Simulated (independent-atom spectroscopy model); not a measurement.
**X-ray reflectivity of MoSe₂ / Nb / In₂O₃ / IrO₂ / InP**

Calculated: specular X-ray reflectivity by Parratt recursion with Névot-Croce roughness and Henke factors; no beam divergence or background; θ is the grazing angle of incidence, not 2θ. Photon energy 8047.8 eV; layers from the top.

```csv
layer,density (g/cm³),thickness (nm),roughness of its top (nm)
MoSe₂,5.93,7.13,0.29
Nb,8.46,10.3,0.17
In₂O₃,6.85,7.82,0.99
IrO₂,10.29,33.2,0.14
InP,4.81,substrate,0.98
```

(θ (°), log₁₀ R): (0.070, -0.01), (0.090, -0.01), (0.110, -0.01), (0.130, -0.02), (0.150, -0.02), (0.170, -0.02), (0.190, -0.03), (0.210, -0.03), (0.230, -0.04), (0.250, -0.04), (0.270, -0.05), (0.290, -0.06), (0.310, -0.08), (0.330, -0.10), (0.350, -0.14), (0.370, -0.23), (0.390, -0.63), (0.410, -0.74), (0.430, -0.99), (0.450, -1.43), (0.470, -1.53), (0.490, -1.62), (0.510, -1.41), (0.530, -1.65), (0.550, -2.44), (0.570, -2.07), (0.590, -2.33), (0.610, -1.84), (0.630, -1.66), (0.650, -1.93), (0.670, -2.03), (0.690, -1.96), (0.710, -2.31), (0.730, -2.35), (0.750, -2.04), (0.770, -2.12), (0.790, -2.33), (0.810, -2.28), (0.830, -2.38), (0.850, -2.97), (0.870, -3.78), (0.890, -3.27), (0.910, -3.48), (0.930, -3.13), (0.950, -2.84), (0.970, -2.99), (0.990, -3.65), (1.010, -4.26), (1.030, -4.45), (1.050, -4.05), (1.070, -3.23), (1.090, -3.03), (1.110, -3.15), (1.130, -3.29), (1.150, -3.24), (1.170, -3.35), (1.190, -3.63), (1.210, -3.37), (1.230, -3.12), (1.250, -3.10)

The reflectivity stays below one half from 0.39° on. Away from its ends the grid shows 11 minima deeper than 0.02 in log₁₀ R, and log₁₀ R is -3.1 at 1.25°. Above the critical angle this step would barely resolve the fastest fringes.
